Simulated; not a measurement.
Elements on the sites of an ideal hcp lattice, at a guessed lattice constant:

```yaml
crystal:
  lattice:
    - [2.61929, -4.53674, 0.00000]
    - [2.61929, 4.53674, 0.00000]
    - [0.00000, 0.00000, 8.38171]
  atoms:
    - { symbol: Ni, position: [0.33333, 0.16667, 0.62500] }
    - { symbol: Ni, position: [0.83333, 0.16667, 0.62500] }
    - { symbol: Ni, position: [0.33333, 0.66667, 0.62500] }
    - { symbol: Ni, position: [0.83333, 0.66667, 0.62500] }
    - { symbol: Ni, position: [0.66667, 0.33333, 0.37500] }
    - { symbol: Ni, position: [0.66667, 0.33333, 0.87500] }
    - { symbol: Ni, position: [0.16667, 0.33333, 0.87500] }
    - { symbol: Ni, position: [0.16667, 0.83333, 0.87500] }
    - { symbol: Rh, position: [0.33333, 0.16667, 0.12500] }
    - { symbol: Rh, position: [0.83333, 0.16667, 0.12500] }
    - { symbol: Rh, position: [0.33333, 0.66667, 0.12500] }
    - { symbol: Rh, position: [0.83333, 0.66667, 0.12500] }
    - { symbol: Rh, position: [0.16667, 0.33333, 0.37500] }
    - { symbol: Rh, position: [0.66667, 0.83333, 0.37500] }
    - { symbol: Rh, position: [0.66667, 0.83333, 0.87500] }
    - { symbol: Rh, position: [0.16667, 0.83333, 0.37500] }
```

Cell and atoms were relaxed without symmetry on coarser meshes and computed once more. These are results of DFT PBE, scalar-relativistic, plane waves, PAW, not measurements.

Plane waves to 420 eV, a k mesh through Γ of 4×5×4 on the computed 16-atom cell and Gaussian smearing (0.10 eV); collinear spin from starting moments 0.87 0.88 0.85 0.88 0.98 0.87 0.89 0.89 0.71 0.7 0.58 0.7 0.64 0.73 0.63 0.64 μB.

The relaxation ran on 3×3×2 (shifted) k points with a smearing of 0.1 eV, from sites shaken by 0.02 Å.

Problem. What does the relaxation give?

Solution. A volume of 12.82 Å³/atom and no gap on the mesh. One magnetic start was tried.

```yaml
crystal:
  lattice:
    - [2.66486, -4.61268, 0.00160]
    - [2.66219, 4.61114, 0.00019]
    - [0.00286, -0.00130, 8.34838]
  atoms:
    - { symbol: Ni, position: [0.33650, 0.16755, 0.63256] }
    - { symbol: Ni, position: [0.83310, 0.17347, 0.62788] }
    - { symbol: Ni, position: [0.32523, 0.66190, 0.63091] }
    - { symbol: Ni, position: [0.83314, 0.65820, 0.62785] }
    - { symbol: Ni, position: [0.66332, 0.33097, 0.38264] }
    - { symbol: Ni, position: [0.66862, 0.33359, 0.86767] }
    - { symbol: Ni, position: [0.16384, 0.33204, 0.86887] }
    - { symbol: Ni, position: [0.16385, 0.83023, 0.86886] }
    - { symbol: Rh, position: [0.33540, 0.16710, 0.11903] }
    - { symbol: Rh, position: [0.83336, 0.16990, 0.12292] }
    - { symbol: Rh, position: [0.33045, 0.66468, 0.12207] }
    - { symbol: Rh, position: [0.83325, 0.66175, 0.12297] }
    - { symbol: Rh, position: [0.16782, 0.33223, 0.38424] }
    - { symbol: Rh, position: [0.66340, 0.83099, 0.38588] }
    - { symbol: Rh, position: [0.66727, 0.83278, 0.86633] }
    - { symbol: Rh, position: [0.16794, 0.83456, 0.38427] }
```

The final mesh leaves forces up to 0.12 eV/Å and stresses up to 2.0 GPa: the relaxation ran on a coarser mesh, so the cell's shape, its bonds and its energy belong partly to that mesh.

The k mesh is coarse.

Cost: 2 runs of about 32 core-minutes in all (earlier runs that led there not counted), on Intel Xeon Platinum 8259CL (Skylake/Cascade Lake) (shared hosts).